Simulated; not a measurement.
Convex hull of Ca–P

Method: DFT PBE, scalar-relativistic, plane waves, PAW. All cells share a 420 eV cutoff and Γ-centred k meshes spaced at most about 0.3 Å⁻¹ (about 0.25 or finer for metals, 2π included). No spin polarisation.

The zero of energy is the elements' standard structures at the same level; no fitted shifts are applied. The references include black phosphorus.

These are static total energies at zero pressure. For metals, differences of a few meV/atom aren't resolved. Kohn–Sham gaps at this level usually fall short of measured ones. In Ca2P Fm-3m, CaP5 P6/mmm an odd number of electrons in the primitive cell allows no gap without spin; a larger cell or a magnetic state could open one. The reference form of P is held partly by dispersion forces, which this level lacks.

Database cells and invented structures were relaxed alike (other known phases may be missing); the table has the lowest at each composition. Materials Project cells can be hypothetical. The lowest database cell of P (-0.001) lies slightly below the reference, and the hull starts from that value.

| phase | lowest structure | reached from | V (Å³/atom) | ΔE_f (eV/atom) | above hull (eV/atom) | gap on mesh (eV) |
| --- | --- | --- | --- | --- | --- | --- |
| Ca6P | Fm-3m (No. 225) | Zn6Mo type (Fm-3m) | 36.2 | 0.052 | 0.448 | 0.00 |
| Ca2P | Fm-3m (No. 225) | random cell | 26.5 | -0.923 | 0.000 | 0.00 |
| Ca3P2 | R32 (No. 155) | 4-, 6-connected net | 29.9 | -0.998 | 0.004 | 1.12 |
| CaP | P-62m (No. 189) | a Materials Project cell | 24.2 | -1.120 | 0.000 | 0.32 |
| Ca5P8 | C2/m (No. 12) | a Materials Project cell | 22.7 | -0.937 | 0.000 | 1.43 |
| CaP3 | P-1 (No. 2) | a Materials Project cell | 20.3 | -0.659 | 0.000 | 0.08 |
| CaP5 | P6/mmm (No. 191) | YFe5 type (P6/mmm) | 18.1 | 0.070 | 0.510 | 0.00 |

On the hull of the phases computed: Ca2P, CaP, Ca5P8, CaP3. The deepest is CaP at -1.120 eV/atom. Within 10 meV/atom of the hull, too near to call: Ca3P2. Invented structures that reach it: Ca2P.

Ca6P in this cell would release 0.45 eV/atom by parting into 57.1 % Ca + 42.9 % Ca2P (shares of atoms). CaP5 in this cell would release 0.51 eV/atom by parting into 33.3 % P + 66.7 % CaP3 (shares of atoms).

The invented Ca2P lies 92 meV/atom under the other phases. Space group Fm-3m (No. 225), cubic, a = 6.827 Å. Ca has 4 P at 2.96 Å and 6 Ca at 3.41 Å; P has 8 Ca at 2.96 Å.

```cif
data_structure
_symmetry_space_group_name_H-M 'Fm-3m'
_symmetry_Int_Tables_number 225
_cell_length_a 6.8271
_cell_length_b 6.8271
_cell_length_c 6.8271
_cell_angle_alpha 90.000
_cell_angle_beta 90.000
_cell_angle_gamma 90.000
_cell_volume 318.21
loop_
_atom_site_label
_atom_site_type_symbol
_atom_site_symmetry_multiplicity
_atom_site_Wyckoff_symbol
_atom_site_fract_x
_atom_site_fract_y
_atom_site_fract_z
_atom_site_occupancy
Ca1 Ca 8 c 0.25000 0.75000 0.75000 1
P1 P 4 b 0.50000 0.00000 0.00000 1
```

Some types were kept out of the candidates beforehand, so the set may lack a known form.
